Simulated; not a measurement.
**CeIr₅: computed property card**

CeIr₅:
```
CeIr5
1.0
    5.23555     0.00000     0.00000
   -2.61777     4.53412     0.00000
    0.00000     0.00000     4.31278
Ir Ce
5 1
Direct
  0.33333   0.66667   0.00000
  0.66667   0.33333   0.00000
  0.50000   0.00000   0.50000
  0.50000   0.50000   0.50000
  0.00000   0.50000   0.50000
  0.00000   0.00000   0.00000
```

Space group P6/mmm (No. 191); conventional cell a = b = 5.236 Å, c = 4.313 Å, α = β = 90.00°, γ = 120.00°.

Method: PBEsol (plane waves, PAW). The cell and atoms are relaxed at this level. Other levels are named where they apply.

Cell and energy:

```yaml
volume_per_atom: 17.06 Å³
density: 17.86 g/cm³
Formation energy from the elements (no fitted shifts): -0.28 eV/atom
```

Electronic structure:

```yaml
electronic_character: metallic (no gap)
Density of states at the Fermi level: 1.2 states/eV per atom (mean over ±0.08 eV)
```

Magnetism:

```yaml
magnetic_order: non-magnetic (starting moments vanished)
```

Mechanics:

```yaml
Bulk modulus (Birch–Murnaghan fit): 261 GPa
Pressure derivative B′: 4.9
```

Charges:

```yaml
bader_charges: Ir -0.35 to -0.31, Ce +1.61 e
```

The workflow started from an entry of the Crystallography Open Database (COD). Whether it is the stable phase at ambient conditions was not checked. The cell was relaxed with PBEsol under the symmetry of its start; its stability against distortions is not shown here. The workflow began spin-polarised and lost its moments. The 4f shell is in the valence. No Hubbard U is applied. Axis ratios of metals converge slowly with the k-mesh, so a and c are less sure than the volume. The references are the lowest solids computed at this level, not always the standard phases. Scalar-relativistic: spin–orbit coupling is off unless named, which matters more the heavier the elements.

Potentials: the later of the program's two PAW sets.
